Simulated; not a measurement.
(100) slab cut from the bulk of ZrS2, 15 Å of vacuum:

```yaml
crystal:
  lattice:
    - [3.62739, 0.00000, 0.00000]
    - [0.00000, 5.88079, 0.00000]
    - [0.00000, 0.00000, 24.42423]
  atoms:
    - { symbol: Zr, position: [0.50000, 0.00000, 0.30707] }
    - { symbol: S, position: [0.00000, 0.75291, 0.34995] }
    - { symbol: S, position: [0.50000, 0.24709, 0.39282] }
    - { symbol: Zr, position: [0.00000, 0.00000, 0.43569] }
    - { symbol: S, position: [0.50000, 0.75291, 0.47856] }
    - { symbol: S, position: [0.00000, 0.24709, 0.52144] }
    - { symbol: Zr, position: [0.50000, 0.00000, 0.56431] }
    - { symbol: S, position: [0.00000, 0.75291, 0.60718] }
    - { symbol: S, position: [0.50000, 0.24709, 0.65005] }
    - { symbol: Zr, position: [0.00000, 0.00000, 0.69293] }
```

All numbers below come from DFT PBEsol, scalar-relativistic, plane waves, PAW. Plane waves to 420 eV, a k mesh through Γ of 7×5×1 on the computed 10-atom cell and Gaussian smearing (0.05 eV); no spin polarisation. A dipole correction removes the field between periodic images along c.

This base run converges in 10 iterations with a largest force of 2.353 eV/Å and a work function of 3.40 eV on the top face.

One setting at a time is then changed, some of them on purpose to poor values; changes count from the base run, energies are extrapolated to zero smearing, atoms stay where they are, and risky runs are capped at 50 to 100 iterations. The slab isn't stoichiometric (Zr2S3).

Task: What happens with no preconditioner, β = 0.7?

Result: It converges in 18 iterations; ΔE (meV/atom) 0.0, Δφ top (eV) 0.00, largest force (eV/Å) 2.353, largest change of a force (eV/Å) 0.000.

Cost: 2 runs of about 3.2 core-minutes in all, on Intel Xeon Processor @ 2.50GHz (Skylake/Cascade Lake) (shared hosts).